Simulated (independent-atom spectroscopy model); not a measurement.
# Simulated characterisation of Ta₃Sb

Density 15.123 g/cm³ (from a cell in the Crystallography Open Database); formula mass 665 g/mol; mass fractions Ta 81.7 %, Sb 18.3 %.

**Electron-excited X-ray lines.** Line intensities are computed for a thin foil, without absorption or detector efficiency. Only a fixed set of main lines is modelled (Kα, Kβ; from Sc Lℓ, Lη, Lα, Lβ1-4,6,15, Lγ1-3; from Gd Mα and Mβ, which are rough), and Siegbahn partners within 80 eV are merged at their weighted mean. Lines under 0.5 % are left out.

Conditions: 200 keV beam, spectrum up to 10 keV.

```
energy (keV)  assignment  relative intensity
       1.709    Ta Mα1,2               100.0
       1.766       Ta Mβ                31.3
       3.188       Sb Lℓ                0.76
       3.604    Sb Lα1,2                20.3
       3.844      Sb Lβ1                 8.9
       3.915    Sb Lβ3,4                 3.4
       4.101   Sb Lβ2,15                 2.6
       4.349      Sb Lγ1                 1.1
       4.600    Sb Lγ2,3                0.69
       7.173       Ta Lℓ                 2.5
       8.140    Ta Lα1,2                55.1
       8.428       Ta Lη                0.62
       9.213      Ta Lβ4                 4.4
       9.316      Ta Lβ6                0.61
       9.343      Ta Lβ1                23.2
       9.488      Ta Lβ3                 5.5
       9.651   Ta Lβ2,15                 9.7
```

**Core-loss edges.** Calculated core-loss signals from Born partial cross sections, each subshell integrated from its own tabulated edge; fine structure, white lines and giant resonances are missing. Listed are K, p, d and f edges from 35 to 3200 eV; where a pair is split by more than 0.35 of the window only the lower edge is given, and overlap of windows is ignored.

Conditions: 80 keV beam, collection semi-angle 10 mrad, window 200 eV.

| edge (eV) | assignment | relative intensity | cross section (b) |
| --- | --- | --- | --- |
| 96 | Sb N2,3 | 97.9 | 23600 |
| 226 | Ta N4,5 | 100.0 | 8030 |
| 401 | Ta N2,3 | 29.4 | 2360 |
| 528 | Sb M4,5 | 65.8 | 15900 |
| 766 | Sb M2,3 | 5.0 | 1200 |
| 1735 | Ta M4,5 | 5.4 | 430 |
| 2194 | Ta M3 | 0.47 | 37.9 |

**Photoelectron survey.** Simulated survey. Each area is atoms × Dirac-Hartree-Slater cross section × dipole angular factor (unpolarised light) × TPP-2M mean free path, with flat transmission and tabulated elemental binding energies, so there are no chemical shifts. The TPP-2M gap parameter is set to 0, which shortens the paths if the solid is an insulator. At this photon energy non-dipole terms are ignored and TPP-2M is extrapolated. Listed are full shells bound by more than 14 eV, with kinetic energy above 150 eV and area above 1 % of the strongest (a doublet is listed only if both partners pass the cuts on binding and kinetic energy, and then whole if its stronger partner passes 1 %); Auger lines and the 2s levels of N, O and F are left out, and shallow levels are bands in real solids.

Conditions: photon energy 5414.7 eV, 60° between source and analyser.

Peaks as binding energy (eV) (assignment, relative intensity): 21.6 (Ta 4f7/2, 2.6), 23.5 (Ta 4f5/2, 2.1), 32.7 (Ta 5p3/2, 4.2), 42.2 (Ta 5p1/2, 2.4), 69.7 (Ta 5s, 2.6), 95.6 (Sb 4p, 3.8), 153.2 (Sb 4s, 1.7), 226.4 (Ta 4d5/2, 23.2), 237.9 (Ta 4d3/2, 17.3), 400.9 (Ta 4p3/2, 28.4), 463.4 (Ta 4p1/2, 15.4), 528.2 (Sb 3d5/2, 4.9), 537.5 (Sb 3d3/2, 3.5), 563.4 (Ta 4s, 13.1), 766.4 (Sb 3p3/2, 12.0), 812.7 (Sb 3p1/2, 6.6), 940.0 (Sb 3s, 6.8), 1735.0 (Ta 3d5/2, 100.0), 1793.0 (Ta 3d3/2, 72.9), 2194.0 (Ta 3p3/2, 88.4), 2469.0 (Ta 3p1/2, 42.9), 2708.0 (Ta 3s, 29.7), 4132.0 (Sb 2p3/2, 30.8), 4380.0 (Sb 2p1/2, 14.6), 4698.0 (Sb 2s, 7.5).

**Electron mean free paths.** Calculated: TPP-2M for λ, Dirac partial waves of free atoms for elastic scattering, and the effective attenuation length L = λ(1 − 0.738 ω), ω being the single-scattering albedo. The TPP-2M gap parameter is set to 0, which shortens the paths if the solid is an insulator. Both formulas are extrapolated above 2 keV.

TPP-2M valence count per formula unit: 20; free-electron plasmon energy 19.4 eV.

```
energy (eV)  inelastic λ (nm)  elastic (nm)  transport (nm)  albedo  attenuation length (nm)
        300             0.790         0.337            1.55   0.338                    0.593
        700              1.36         0.530            2.11   0.392                    0.967
       1200              2.01         0.692            3.35   0.375                     1.45
       2700              3.75          1.05            8.29   0.312                     2.89
       3000              4.08          1.11            9.42   0.302                     3.17
       4980              6.14          1.47            18.4   0.251                     5.01
       5000              6.16          1.47            18.5   0.250                     5.02
       8000              9.08          1.93            35.8   0.202                     7.72
```
